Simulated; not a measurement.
**Notes on BiPt**

```
Pt Bi
1.0
     4.31411    0.00000    0.00000
    -2.15705    3.73613    0.00000
     0.00000    0.00000    5.48886
Pt Bi
2 2
Cartesian
  0.0000 0.0000 0.0000
  0.0000 0.0000 2.7444
  0.0000 2.4908 1.3722
  2.1571 1.2454 4.1166
```

Level: PBE, no spin polarisation; 420 eV; 7×7×5 Γ-centred mesh; cold occupations (width 0.1667 eV); the program, fixed geometry.

At the Fermi level: It is a metal, with about 2.1 states/eV a cell as the mean within 0.25 eV of the Fermi level, mostly Bi p (48 %) and Pt d (37 %).
Stress: The pressure is 8.4 GPa (compression positive), so with the atoms held at these fractions the cell would first expand.
Charges: Bader charges in e: Bi +0.72, Pt -0.72. In the mean Bi gives up most and Pt takes most.
Contacts: Pt–Pt at 2.74 Å: least valence density 0.41 e/Å³ and ELF 0.32 there. Pt–Bi at 2.84 Å: least valence density 0.35 e/Å³ and ELF 0.34 there. These are pseudo-fields; inside the PAW spheres they differ from the all-electron ones.

Caveats: wide smearing.

Run time: the run behind this (4 atoms in its input) took 28 s of wall time on one thread (processor not recorded). The program was a development build.
